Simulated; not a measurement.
An input:

Input:
```yaml
crystal:
  lattice:
    - [4.529708529, 0.0, 0.0]
    - [0.0, 4.529708529, 0.0]
    - [0.0, 0.0, 3.1790946]
  atoms:
    - { symbol: Ir, position: [0.5, 0.5, 0.5] }
    - { symbol: Ir, position: [0.0, 0.0, 0.0] }
    - { symbol: O, position: [0.6916136313, 0.6916136313, 0.0] }
    - { symbol: O, position: [0.3083863687, 0.3083863687, 0.0] }
    - { symbol: O, position: [0.8083863687, 0.1916136313, 0.5] }
    - { symbol: O, position: [0.1916136313, 0.8083863687, 0.5] }
kpoints:
  mp_grid: { grid: [9, 9, 13] }
basis: { xc_grid: 2 }
hamiltonian:
  xc: pbe
  pseudopotentials: { kind: paw }
scf:
  occupations: { method: gaussian, width: 0.05 }
relax:
  f_tol: 0.01
  max_steps: 60
  cell: { stress_tol: 0.03 }
output: { eigenvalues: true }
```

Task: How many symmetry operations and irreducible k-points will the run report?

Result: 16 operations, 105 of 1053 k-points.

Task: With a cutoff of 420 eV, how many plane waves at Γ?

Result: 1251.

It took around 70 core-seconds (rough) on shared server cores.

Space group P4_2/mnm (rutile). Symmetry was held in the PBE relaxation. The run is not spin-polarised. Spin–orbit coupling is left out wherever it is not named.

Potentials: the later of the program's two PAW sets.

The program is a plane-wave DFT code.
